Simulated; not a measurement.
A starting guess for SiSn:

```xyz
2
Lattice="3.2394 0.0000 0.0000 0.0000 3.2394 0.0000 0.0000 0.0000 3.2394" Properties=species:S:1:pos:R:3 pbc="T T T"
Sn     0.0000     0.0000     0.0000
Si     1.6197     1.6197     1.6197
```

Problem. What pressure does PBE (plane waves, PAW) find here?

Solution. 24.0 GPa.

Problem. Cell and atoms are relaxed under the start's symmetry. What changes?

Solution. The volume grows by 24.1 % and the energy changes by -252 meV/atom; space group Pm-3m. Structure at the end of this first relaxation, on a coarse k-mesh:
```xyz
2
Lattice="3.4811 0.0000 0.0000 0.0000 3.4811 0.0000 0.0000 0.0000 3.4811" Properties=species:S:1:pos:R:3 pbc="T T T"
Sn     0.0000     0.0000     0.0000
Si     1.7405     1.7405     1.7405
```

The cell is a constructed one: a structure type filled with these elements; neither database checked (COD, Materials Project) lists it. Whether it is the stable phase at ambient conditions was not checked. The PBE relaxation kept the symmetry of its start; its stability against distortions is not shown here. Scalar-relativistic: spin–orbit coupling is off unless named, which matters more the heavier the elements.

Potentials: the earlier of the program's two PAW sets.
